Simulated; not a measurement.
SnBi5O2 and its competing phases

All numbers below come from an electronic-structure code, DFT PBE, scalar-relativistic, plane waves, PAW. All cells share a 420 eV cutoff and Γ-centred k meshes spaced about 0.3 Å⁻¹ or finer (0.25 for metals, 2π included). No spin polarisation.

The zero of energy is the elements' standard structures at the same level (O₂ as a molecule); no fitted shifts are applied. The references include grey tin.

These are static total energies at zero pressure. Spin–orbit coupling, which can matter for Bi, is left out. In SnBi5O2 C2/m an odd number of electrons in the primitive cell allows no gap without spin; a larger cell or a magnetic state could open one.

The competitors are the elements and 15 reference phases of this chemical system (from databases or known types, among them Bi13O20, Bi2O3, Bi2O5, Bi3O2, Bi4O7, BiO2, Sn2O, Sn3Bi), relaxed at the same level; other known phases may be missing.

The candidate was reached from: a relaxed cell, shaken at random and relaxed again.

```
CELL_PARAMETERS angstrom
2.92149 -1.68674 0.00000
2.92149 1.68674 0.00000
-2.05135 0.00000 21.59276
ATOMIC_POSITIONS crystal
Sn 0.50000 0.50000 0.50000
Bi 0.10452 0.10452 0.30263
Bi 0.89548 0.89548 0.69737
Bi 0.05331 0.05331 0.15651
Bi 0.00000 0.00000 0.00000
Bi 0.94669 0.94669 0.84349
O 0.15077 0.15077 0.45470
O 0.84923 0.84923 0.54530
```

The lowest competing mixture at this composition:

| phase | space group | source | share of atoms | ΔE_f (eV/atom) |
| --- | --- | --- | --- | --- |
| Bi | - | element | 0.6250 | -0.0015 |
| SnO2 | P4_2/mnm (No. 136) | Materials Project | 0.3750 | -1.612 |

The lowest database cell of Bi (-0.0015) lies slightly below the reference, hence the non-zero entry.

Task: What are the hull's energy here, the candidate's formation energy and its margin?

Result: The hull lies at -0.605 eV/atom, the weighted sum of the last column. The candidate has -0.470 eV/atom, which is 135 meV/atom above it. The candidate matches no cell in the subsets of the Crystallography Open Database and the Materials Project at hand. It is metastable at best. Phonons aren't part of this comparison.
